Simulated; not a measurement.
Relaxed candidate structures of Si3N4:

A. Amm2 (No. 38), oS14; a = 5.1298 Å, b = 4.6590 Å, c = 7.3659 Å, α = 90.00°, β = 90.00°, γ = 90.00°; N 8f (0.239, 0.259, 0.220); Si 2a (0.000, 0.000, 0.136); Si 2b (0.500, 0.500, 0.203); Si 2a (0.000, 0.000, 0.821)

B. P6₃/m (No. 176), hP14; a = b = 7.606 Å, c = 2.906 Å, α = β = 90.00°, γ = 120.00°; Si 6h (0.231, 0.406, 0.250); N 6h (0.330, 0.031, 0.250); N 2c (0.333, 0.667, 0.250)

C. I-43d (No. 220), cI28; a = 6.443 Å, b = 6.443 Å, c = 6.443 Å, α = 90.00°, β = 90.00°, γ = 90.00°; Si 12a (0.000, 0.250, 0.375); N 16c (0.219, 0.219, 0.219)

D. Fd-3m, origin choice 1 (No. 227), cF56; a = b = c = 7.7303 Å, α = β = γ = 90.00°; Si 16d (0.625, 0.625, 0.625); Si 8a (0.000, 0.000, 0.000); N 32e (0.382, 0.382, 0.382)

Q: Rank these by energy per atom (lowest first), as r2SCAN (plane waves to 500 eV, PAW, scalar-relativistic) gives it.

A: B (reference, the lowest among the structures calculated here), C (+0.100 eV/atom), D (+0.161 eV/atom), A (+1.27 eV/atom)

Q: Give each candidate's band gap.

A: No gap: A. B: 5.02 eV (no spin-orbit coupling); C: 4.75 eV (no spin-orbit coupling); D: 4.03 eV (no spin-orbit coupling).

Each run could gain symmetry but not lose that of its start, so entries can be saddle points. From databases, or of a type measured for this composition: P6₃/m, hP14 (β-Si3N4) and Fd-3m, cF56 (spinel, the high-pressure γ-Si3N4); the other two are generated cells (placed on structure types, drawn at random, substituted or restacked) that were not matched to a known phase here. Energies are at zero temperature and pressure, without zero-point motion. The runs use different k-meshes, so differences are rounded accordingly. No spin polarisation in the result. Gaps of cells over 8 atoms come from the SCF mesh and high-symmetry points alone.
